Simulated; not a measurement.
Sn3O4:
```yaml
crystal:
  lattice:
    - [7.69401, 0.00000, 0.00000]
    - [0.00000, 9.30378, 0.00000]
    - [0.00000, 0.00000, 3.23418]
  atoms:
    - { symbol: Sn, position: [0.39464, 0.31655, 0.50000] }
    - { symbol: Sn, position: [0.60536, 0.68345, 0.50000] }
    - { symbol: Sn, position: [0.10536, 0.81655, 0.50000] }
    - { symbol: Sn, position: [0.89464, 0.18345, 0.50000] }
    - { symbol: Sn, position: [0.50000, 0.00000, 0.00000] }
    - { symbol: Sn, position: [0.00000, 0.50000, 0.00000] }
    - { symbol: O, position: [0.33212, 0.17274, 0.00000] }
    - { symbol: O, position: [0.66788, 0.82726, 0.00000] }
    - { symbol: O, position: [0.16788, 0.67274, 0.00000] }
    - { symbol: O, position: [0.83212, 0.32726, 0.00000] }
    - { symbol: O, position: [0.12222, 0.39625, 0.50000] }
    - { symbol: O, position: [0.87778, 0.60375, 0.50000] }
    - { symbol: O, position: [0.37778, 0.89625, 0.50000] }
    - { symbol: O, position: [0.62222, 0.10375, 0.50000] }
```

Relaxed with r²SCAN. Special points in fractions of this cell's reciprocal vectors: Γ (0.000, 0.000, 0.000); X (0.500, 0.000, 0.000); S (0.500, 0.500, 0.000); Y (0.000, 0.500, 0.000); Z (0.000, 0.000, 0.500); U (0.500, 0.000, 0.500); R (0.500, 0.500, 0.500); T (0.000, 0.500, 0.500).

Q: List the band energies nearest the valence-band maximum at these points for r²SCAN (plane waves, PAW).

A: In eV from the valence-band maximum; about four levels below and three above (degenerate sets whole), none deeper than 8.9 eV; points with the same levels are listed once.

```tsv
k	below	above
Γ	-2.80 -2.07 -1.41 -0.97	1.55 2.25 3.09
X	-2.19 -2.19 -1.14 -1.14	1.37 1.37 3.62 3.62
S	-2.14 -2.14 -1.49 -1.49	1.95 1.95 3.18 3.18
Y	-2.46 -2.46 -1.36 -1.36	2.33 2.33 3.34 3.34
Z	-1.48 -1.38 -0.36 -0.13	1.37 1.77 2.42
U	-1.42 -1.42 -0.44 -0.44	1.52 1.52 2.36 2.36
R	-1.58 -1.58 -0.21 -0.21	1.42 1.42 2.49 2.49
T	-1.60 -1.60 -0.01 -0.01	1.46 1.46 2.63 2.63
```

Space group Pbam. The cell is hypothetical, made by putting Sn and O on the sites of a known structure type; neither database checked (COD, Materials Project) lists it. Whether it is the stable phase at ambient conditions was not checked. The r²SCAN relaxation started from a monoclinic P2₁/c cell and rose to Pbam; its stability against distortions is not shown here. The volume moved by 33 % from the start of the relaxation. Spin–orbit coupling is left out wherever it is not named.

Potentials: the earlier of the program's two PAW sets.
